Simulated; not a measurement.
A run. Input:

Input:
```yaml
crystal:
  lattice:
    - [4.4238528997, 0.0, 0.0]
    - [-2.2119264498, 3.8311689937, 0.0]
    - [0.0, 0.0, 7.5969902446]
  atoms:
    - { symbol: Ba, position: [0.0, 0.0, 0.0] }
    - { symbol: Cd, position: [0.6666666667, 0.3333333333, 0.3694271827] }
    - { symbol: Cd, position: [0.3333333333, 0.6666666667, 0.6305728173] }
    - { symbol: P, position: [0.6666666667, 0.3333333333, 0.7325874586] }
    - { symbol: P, position: [0.3333333333, 0.6666666667, 0.2674125414] }
kpoints:
  mp_grid: { grid: [7, 7, 4] }
hamiltonian:
  xc: r2scan
  pseudopotentials: { kind: paw }
scf:
  occupations: { method: gaussian, width: 0.01 }
relax:
  f_tol: 0.01
  max_steps: 60
  cell: { stress_tol: 0.008 }
output: { eigenvalues: true }
```

Output (shortened):

```
Pseudopotential: Ba, paw, valence charge 10
Pseudopotential: Cd, paw, valence charge 20
Pseudopotential: P, paw, valence charge 5
Functional definition: r2SCAN
Crystal: 5 atoms, lattice volume = 128.758 Å³
Basis set: ecut = 500 eV, 3219 PW (Γ), exchange–correlation on 144×144×240 points (64 copies of the dense FFT grid, shifted against one another)
Bands: 36, of which v1, the nominal top of the filled ones, is band 30 counted from 1 (29 counted from 0)
Symmetry: 12 space group operations
Space group: P-3m1 (ITA 164), of the structure as read, at distance tolerance 5.0e-5 Å
k-points: 28 of 196
SCF iter   1: F=—  HF=-24022.861168 eV  |F-HF|=—  |Δ(HF+E_count)|=         —  Δρ=5.28e-3  dr2=3.82e-2  dr2_τ=2.83e-2  ethr=1.77e-3  ⟨swp⟩=8.9  Hψ=4874  notcnv=0
preconditioner: auto → Resta (q_TF=auto, 2.402 Å⁻¹)
SCF iter   2: F=—  HF=-24022.929579 eV  |F-HF|=—  |Δ(HF+E_count)|=   6.84e-2  Δρ=2.94e-3  dr2=7.84e-3  dr2_τ=8.20e-4  ethr=6.36e-5  ⟨swp⟩=3.3  Hψ=2133  notcnv=0  defer=43
SCF iter   3: F=—  HF=-24022.929982 eV  |F-HF|=—  |Δ(HF+E_count)|=   4.04e-4  Δρ=8.10e-4  dr2=7.77e-4  dr2_τ=5.16e-5  ethr=1.31e-5  ⟨swp⟩=3.1  Hψ=1878  notcnv=0  defer=43
SCF iter   4: F=—  HF=-24022.930186 eV  |F-HF|=—  |Δ(HF+E_count)|=   2.04e-4  Δρ=1.73e-4  dr2=4.80e-5  dr2_τ=1.67e-6  ethr=1.30e-6  ⟨swp⟩=2.4  Hψ=1892  notcnv=0  defer=43
SCF iter   5: F=—  HF=-24022.930153 eV  |F-HF|=—  |Δ(HF+E_count)|=   3.31e-5  Δρ=3.89e-5  dr2=2.56e-6  dr2_τ=9.48e-8  ethr=8.00e-8  ⟨swp⟩=2.1  Hψ=1492  notcnv=0  defer=43
SCF iter   6: F=—  HF=-24022.930154 eV  |F-HF|=—  |Δ(HF+E_count)|=   1.54e-6  Δρ=9.32e-6  dr2=1.39e-7  dr2_τ=1.11e-8  ethr=4.26e-9  ⟨swp⟩=2.0  Hψ=1566  notcnv=0  defer=43
SCF iter   7: F=-24022.930154 eV  HF=-24022.930154 eV  |F-HF|=5.17e-10  |Δ(HF+E_count)|=   1.09e-8  Δρ=3.49e-6  dr2=1.61e-8  dr2_τ=6.67e-10  ethr=1.67e-10  ⟨swp⟩=12.0  Hψ=5633  notcnv=0
SCF 1 converged in 7 iterations: F = -24022.930154 eV  dr2 = 1.61e-8
relax step   1: F+E_penalty+E_count = -24022.93015449 eV  Δ(F+E_penalty+E_count) = +0.000e0 eV  max|allowed force component| = 4.845e-3 eV/Å  Δτ_max = 0.0000 Å  P = -0.007 GPa  Ω = 128.758 Å³  (7 SCF iters, dr2 threshold 1.00e-7 eV, accepted)
Crystal: 5 atoms, lattice volume = 128.760 Å³
iter 1 solved again at ethr=1.04e-8 eV; its pass at ethr=3.10e-3 eV (dr2=6.27e-6 eV) is discarded
SCF iter   1: F=—  HF=-24022.930085 eV  |F-HF|=—  |Δ(HF+E_count)|=         —  Δρ=6.26e-5  dr2=6.06e-6  dr2_τ=2.40e-4  ethr=1.04e-8  ⟨swp⟩=3.0  Hψ=5471  notcnv=0
preconditioner: auto → Resta (q_TF=auto, 2.402 Å⁻¹)
SCF iter   2: F=—  HF=-24022.930213 eV  |F-HF|=—  |Δ(HF+E_count)|=   1.28e-4  Δρ=2.90e-5  dr2=3.03e-6  dr2_τ=8.94e-8  ethr=1.01e-8  ⟨swp⟩=2.3  Hψ=1858  notcnv=0
SCF iter   3: F=—  HF=-24022.930167 eV  |F-HF|=—  |Δ(HF+E_count)|=   4.68e-5  Δρ=1.57e-5  dr2=4.25e-7  dr2_τ=2.99e-8  ethr=5.06e-9  ⟨swp⟩=2.0  Hψ=1123  notcnv=0
SCF iter   4: F=—  HF=-24022.930167 eV  |F-HF|=—  |Δ(HF+E_count)|=   8.69e-8  Δρ=4.81e-6  dr2=4.54e-8  dr2_τ=1.11e-9  ethr=7.09e-10  ⟨swp⟩=2.0  Hψ=1201  notcnv=0
SCF iter   5: F=-24022.930167 eV  HF=-24022.930167 eV  |F-HF|=2.04e-10  |Δ(HF+E_count)|=   3.45e-9  Δρ=9.61e-7  dr2=9.87e-10  dr2_τ=4.95e-11  ethr=1.93e-12  ⟨swp⟩=4.9  Hψ=5688  notcnv=0
SCF 2 converged in 5 iterations: F = -24022.930167 eV  dr2 = 9.87e-10
relax step   2: F+E_penalty+E_count = -24022.93016674 eV  Δ(F+E_penalty+E_count) = -1.225e-5 eV  max|allowed force component| = 2.595e-3 eV/Å  Δτ_max = 0.0011 Å  P = -0.004 GPa  Ω = 128.760 Å³  energy of the carried Pulay correction = -1.100e-6 eV  (5 SCF …
Crystal: 5 atoms, lattice volume = 128.760 Å³
iter 1 solved again at ethr=1.03e-6 eV; its pass at ethr=3.10e-3 eV (dr2=6.20e-4 eV) is discarded
SCF iter   1: F=—  HF=-24022.930214 eV  |F-HF|=—  |Δ(HF+E_count)|=         —  Δρ=1.49e-6  dr2=3.81e-9  dr2_τ=7.68e-10  ethr=1.03e-6  ⟨swp⟩=3.8  Hψ=7606  notcnv=0
preconditioner: auto → Resta (q_TF=auto, 2.402 Å⁻¹)
SCF iter   2: F=—  HF=-24022.930166 eV  |F-HF|=—  |Δ(HF+E_count)|=   4.75e-5  Δρ=9.06e-7  dr2=1.29e-9  dr2_τ=2.85e-10  ethr=6.36e-12  ⟨swp⟩=4.1  Hψ=3181  notcnv=0
SCF iter   3: F=—  HF=-24022.930166 eV  |F-HF|=—  |Δ(HF+E_count)|=  1.46e-10  Δρ=5.41e-7  dr2=4.57e-10  dr2_τ=2.34e-11  ethr=2.16e-12  ⟨swp⟩=2.1  Hψ=1294  notcnv=0
SCF iter   4: F=—  HF=-24022.930166 eV  |F-HF|=—  |Δ(HF+E_count)|=  2.18e-11  Δρ=1.09e-7  dr2=2.06e-11  dr2_τ=4.40e-12  ethr=1.00e-12  ⟨swp⟩=2.0  Hψ=1512  notcnv=0
SCF iter   5: F=—  HF=-24022.930166 eV  |F-HF|=—  |Δ(HF+E_count)|=  7.28e-12  Δρ=1.02e-7  dr2=1.71e-11  dr2_τ=1.49e-12  ethr=1.00e-12  ⟨swp⟩=1.0  Hψ=1009  notcnv=0
SCF iter   6: F=—  HF=-24022.930166 eV  |F-HF|=—  |Δ(HF+E_count)|=  1.82e-11  Δρ=4.23e-8  dr2=3.08e-12  dr2_τ=1.34e-13  ethr=1.00e-12  ⟨swp⟩=1.0  Hψ=1009  notcnv=0
SCF iter   7: F=-24022.930166 eV  HF=-24022.930166 eV  |F-HF|=7.28e-12  |Δ(HF+E_count)|=  3.64e-12  Δρ=1.17e-8  dr2=2.28e-13  dr2_τ=1.53e-14  ethr=1.00e-12  ⟨swp⟩=6.6  Hψ=4961  notcnv=0
SCF 3 converged in 7 iterations: F = -24022.930166 eV  dr2 = 2.28e-13
relax step   3: F+E_penalty+E_count = -24022.93016648 eV  Δ(F+E_penalty+E_count) = +2.684e-7 eV  max|allowed force component| = 2.604e-3 eV/Å  Δτ_max = 0.0000 Å  P = -0.004 GPa  Ω = 128.760 Å³  stress off target by 6.37e-3 GPa  SCF on the basis re-selected at …
basis re-selected at this cell: Δ(F+E_penalty+E_count) = +2.684e-7 eV, ΔP = +0.000 GPa vs the last step
the relaxation is at rest under the 12 symmetry operations that the run kept from its start: a minimum is not shown …
SCF converged after 7 iterations
Stability not checked: this state was not tested for a lower state beside it, because too few of the mixer's solves of this state at the end of the SCF gave a …
Free energy (F): -24022.930166 eV
Harris-Foulkes:  -24022.930166 eV  (|F-HF|=7.28e-12)
Internal energy: -24022.930166 eV  (E = F + TS)
E sigma→0 (E₀):  -24022.930166 eV
Fermi energy:    9.756302 eV
--- Per-component energies (eV) ---
  E_band       = -1027.369330
  E_kinetic    = 1318.860055
  E_local      = -8995.577122  (includes V_loc(G=0)·N_el)
  E_nonlocal   = 190.028562
  E_hartree    = 4176.767213
  E_xc         = -612.082241
  E_vxc        = -771.308382  (∫ρ·V_xc dr)
  E_paw        = -14613.662170  (= ΣΔE_a)
  E_vpaw       = -1170.502453  (= ΣTr[D̂ρ^β])
  E_aug_tail   = 0.000012  (compensation charges beyond the density's cutoff)
  E_vtau       = 47.595588  (kinetic-family band-sum trace: ∫τ·v_τ [+ j·A + Jᵃ·Aᵃ] dr)
  E_ewald      = -5486.023664
  E_core_change = -1.240810  (= ΣΔE_core)
  E_smearing   =  0.000000  (= −TS)
  E_closure    =  0.000000  (closes the sum)
  Σ components = -24022.930166   (vs F -24022.930166, Δ=0.00e0)
  [band-id]    e_kinetic+e_local+e_nonlocal+2·e_hartree+e_vxc+e_vpaw+e_augmentation_tail+e_vtau = -1027.369316   (vs E_band -1027.369330, Δ=1.46e-5)
--- Forces (eV/Å), atoms counted from 1 ---
  atom   1  Ba     0.00000000     0.00000000     0.00000000
  atom   2  Cd     0.00000000     0.00000000    -0.00084678
  atom   3  Cd     0.00000000     0.00000000     0.00084678
  atom   4  P      0.00000000     0.00000000     0.00260423
  atom   5  P      0.00000000     0.00000000    -0.00260423
  max |Σ_I F_I| component: 2.78e-17 eV/Å
--- Stress (GPa, compression-positive) ---
       -0.006373       0.000000       0.000000
        0.000000      -0.006373       0.000000
        0.000000       0.000000       0.002182
  P = ⅓ Tr σ = -0.0035 GPa (-0.035 kbar)
--- Band table (eV; the first three rows and the last of 28) ---
  k-point 0: bands = ["-95.9871", "-95.9863", "-56.1510", "-56.1450", "-56.1295", "-56.1295", "-56.1247", "-56.1247", "-19.0545", "-4.2716", "-3.7454", "-3.7454", "-1.7075", "-1.0783", "0.2640", "0.2640", "0.2946", "0.2946", "0.5992", "0.5992", "0.7189", …
  k-point 1: bands = ["-95.9871", "-95.9864", "-56.1510", "-56.1450", "-56.1295", "-56.1295", "-56.1247", "-56.1247", "-19.0545", "-4.2908", "-3.7456", "-3.7456", "-1.5959", "-1.0980", "0.2614", "0.2614", "0.3000", "0.3000", "0.6010", "0.6010", "0.7215", …
  k-point 2: bands = ["-95.9871", "-95.9863", "-56.1510", "-56.1450", "-56.1295", "-56.1295", "-56.1247", "-56.1247", "-19.0545", "-4.3095", "-3.7457", "-3.7457", "-1.4596", "-1.1356", "0.2591", "0.2591", "0.3053", "0.3053", "0.6028", "0.6028", "0.7323", …
  k-point 27: bands = ["-95.9868", "-95.9867", "-56.1491", "-56.1480", "-56.1302", "-56.1272", "-56.1262", "-56.1242", "-19.0130", "-4.2388", "-4.0754", "-3.9467", "-1.2153", "-1.1393", "0.3798", "0.4721", "0.4744", "0.5575", "0.5611", "0.6132", "0.6445", …
--- Relaxed structure (2 steps of the walk, 2 accepted, 1 SCFs on fresh bases) ---
  F+E_penalty+E_count = -24022.93016648 eV   max|allowed force component| = 2.604e-3 eV/Å   (the final SCF, on the basis selected at the relaxed cell)
  cell:  # Å, volume = 128.7604 Å³
    - [4.423132139952627, -2.886295180128046e-11, 0.0]
    - [-2.2115660699513184, 3.8305447975088343, 0.0]
    - [0.0, 0.0, 7.599620150038825]
  atoms:
    - { symbol: Ba, position: [0.0, 0.0, 0.0] }
    - { symbol: Cd, position: [0.6666666666666667, 0.33333333333333337, 0.3693062196538773] }
    - { symbol: Cd, position: [0.33333333333333337, 0.6666666666666666, 0.6306937803461229] }
    - { symbol: P, position: [0.6666666666666667, 0.33333333333333337, 0.7324394449675098] }
    - { symbol: P, position: [0.33333333333333337, 0.6666666666666666, 0.2675605550324903] }
```

Cost: roughly 50 core-seconds on shared cores.

The workflow started from a Materials Project entry (that database holds measured and hypothetical structures alike); the Crystallography Open Database copy checked does not list it. Whether it is the stable phase at ambient conditions was not checked. Symmetry was held in the r²SCAN relaxation; its stability against distortions is not shown here. Spin–orbit coupling is left out wherever it is not named.

Potentials: the later of the program's two PAW sets.

The program is a plane-wave DFT code.
